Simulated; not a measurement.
Y2CTe2:
```yaml
crystal:
  lattice:
    - [3.64253, 0.00000, 0.00000]
    - [-1.82126, 3.15452, 0.00000]
    - [0.00000, 0.00000, 41.00000]
  atoms:
    - { symbol: Te, position: [0.33333, 0.66667, 0.40822] }
    - { symbol: Y, position: [0.66667, 0.33333, 0.46698] }
    - { symbol: C, position: [0.00000, 0.00000, 0.50000] }
    - { symbol: Y, position: [0.33333, 0.66667, 0.53302] }
    - { symbol: Te, position: [0.66667, 0.33333, 0.59178] }
```
Free-standing layer in the xy plane with vacuum along z and no interaction between images.

In-plane strain on the PBE-relaxed layer, atoms relaxed; the unnamed program at the PBE level (PAW). Strained cells keep their symmetry and size, so buckling under compression is not allowed; words on stability below refer to the unstrained layer.

```tsv
strain x / y (%)	ΔE (meV/atom)	tension xx (N/m)	tension yy (N/m)	thickness (Å)	work function (eV)
-4 / -4	37.6	-7.01	-7.01	7.71	4.86
-2 / -2	9.1	-3.32	-3.32	7.61	5.01
-1 / 0	0.6	-0.86	-0.72	7.55	5.14
0 / 0	0.0	0.00	0.00	7.53	5.18
1 / 0	0.5	0.77	0.73	7.50	5.22
2 / 2	8.6	2.89	2.89	7.44	5.34
4 / 4	33.3	5.38	5.38	7.37	5.50
```

Space group P-3m1 (M2XT2 MXene (fcc sites)-type). The layer was typed in or built on a layer type; whether it exists free-standing was not checked. Symmetry was held in the PBE relaxation; its stability against distortions is not shown here. The run is not spin-polarised. Scalar-relativistic: spin–orbit coupling is off unless named, which matters more the heavier the elements.

Potentials: the later of the program's two PAW sets.
